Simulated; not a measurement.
With PBEsol in a plane-wave PAW code, BN in the hexagonal phase (P6_3mc; Pearson symbol hP12) relaxes to a = 2.547 Å, c = 12.530 Å. B on 2a has 4 nearest neighbours from 1.56 Å (tetrahedral); B on 2b has 4 nearest neighbours from 1.56 Å (tetrahedral); B on 2b has 4 nearest neighbours from 1.56 Å (tetrahedral); N on 2a has 4 nearest neighbours from 1.56 Å (tetrahedral). Against the elements it lies at -1.34 eV/atom, with no fitted shifts.

The Kohn–Sham gap is 5.04 eV (indirect). The valence maximum lies at Γ and the conduction minimum at M (3 equivalent valleys). HSE06 on the same cell gives 6.57 eV. The electron mass is 0.34, 0.90, 1.8 mₑ (principal values).

The bulk modulus is 385 GPa. The relaxed-ion elastic constants in GPa are C11 = 936, C12 = 144, C13 = 74.7, C33 = 1010, C44 = 348. The elastic constants imply a Debye temperature near 1900 K. Perturbation theory gives ε∞ = 4.63 (xx = yy), 4.70 (zz). Letting the ions move raises it to ε0 = 6.82 (xx = yy), 7.02 (zz). Born charges are B +1.86 to +1.91, N -1.90 to -1.88 e. Without the LO–TO term the highest mode at Γ lies at 1262 cm⁻¹.

The cell is a constructed one: a structure type filled with these elements. Its sites differ from those of the usual phase in this space group: another stacking or structure type. The PBEsol relaxation kept the symmetry of its start; whether a distortion lowers the energy is not shown. The references are the lowest solids computed at this level, not always the standard phases (solids in place of the gases).

Potentials: the later of the program's two PAW sets.
